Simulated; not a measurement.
BeO (wurtzite, space group No. 186) at seven volumes, DFT-HSE06 with PAW potentials, shape and atoms relaxed at each. One row is withheld.

| V (Å³/atom) | P (GPa) | gap on the k-mesh (eV) |
|---|---|---|
| 6.194 | 25.56 | 10.75 |
| 6.399 | 15.78 | 10.36 |
| 6.603 | ? | ? |
| 6.807 | -0.03 | 9.64 |
| 7.011 | -6.41 | 9.31 |
| 7.215 | -11.95 | 9.00 |
| 7.420 | -16.77 | 8.70 |

Fit the shown pressures and predict the withheld one.

P = (3/2)B₀(x^(7/2) − x^(5/2))[1 + (3/4)(B′ − 4)(x − 1)] with x = (V₀/V)^(2/3). Least squares on the six rows gives V₀ = 6.806 Å³/atom, B₀ = 228 GPa, B′ = 3.70. At V = 6.603, x = 1.0204 and P = 7.30 GPa. The run itself gave 7.31 GPa.

Do the same for the gap.

A parabola in y = ln(V/V₀) gives E_g = 9.64 + (-11.3)y + (5)y² eV; at y = -0.0303 that is 9.99 eV. The run gave 9.99 eV.

Space group P6_3mc (wurtzite). The HSE06 relaxation kept the symmetry of its start.

Potentials: the earlier of the program's two PAW sets. The files were generated under PBE; for other functionals the program regenerates the frozen cores, and for LDA and PBEsol the local potential too.
